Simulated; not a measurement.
AlRu (Cmcm), relaxed with r²SCAN (plane waves, PAW): a = 2.9786 Å, b = 9.0806 Å, c = 4.0815 Å, α = β = γ = 90.00°.

| Item | Value |
|---|---|
| ΔH_f (eV/atom) | -0.51 |
| B₀ by P(V) fit (GPa) | 196 |

The same phase is relaxed and computed with PBEsol in the same code. What are the cell and these values now?

a = 2.9481 Å, b = 9.0851 Å, c = 4.0888 Å, α = 90.00°, β = 90.00°, γ = 90.00°.

- ΔH_f (eV/atom): -0.40
- B₀ by P(V) fit (GPa): 196

Typed or built starts, not in the databases checked: AlRu, Cmcm (Al on 4c, Ru on 4c). All cells were relaxed under the symmetry of their starts (and spin orders); stability against distortions was not tested throughout. Named crystals with no word on spin ran without spin polarisation. Spin–orbit coupling is left out wherever it is not named.

Potentials: the earlier of the program's two PAW sets. The files were generated under PBE; for other functionals the program regenerates the frozen cores, and for LDA and PBEsol the local potential too.

The program is a plane-wave DFT code.

Formation energies count from the lowest solids of the elements computed at the same level, not from gases.
